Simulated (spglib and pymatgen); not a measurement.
```cif
data_SSeTi
_chemical_formula_sum 'Ti1 Se1 S1'
_space_group_name_H-M_alt 'P3m1'
_space_group_IT_number 156
_space_group_name_Hall 'P 3 -2"'
_cell_length_a 3.48827
_cell_length_b 3.48827
_cell_length_c 6.18189
_cell_angle_alpha 90.000
_cell_angle_beta 90.000
_cell_angle_gamma 120.000
loop_
_atom_site_label
_atom_site_type_symbol
_atom_site_symmetry_multiplicity
_atom_site_Wyckoff_symbol
_atom_site_fract_x
_atom_site_fract_y
_atom_site_fract_z
_atom_site_occupancy
Ti1 Ti 1 b 0.33333 0.66667 0.98598 1
Se1 Se 1 c 0.66667 0.33333 0.24321 1
S1 S 1 a 0.00000 0.00000 0.77081 1
```

Question: What layers does a cut along (001) meet, and what is the surface unit cell?

Answer: Surface mesh 3.488 Å × 3.488 Å, angle 120.0°, area 10.54 Å². The stacking repeats (up to a lateral shift) every 6.182 Å. Layers (atoms within 0.1 Å grouped), per mesh:

| layer | height (Å) | atoms | gap to next (Å) |
|---|---|---|---|
| 1 | 0.00 | S | 1.33 |
| 2 | 1.33 | Ti | 1.59 |
| 3 | 2.92 | Se | 3.26 |

Coordinates from mp-1216698 of the Materials Project (computed, not measured). (spglib and pymatgen; tolerance 0.01 Å.)
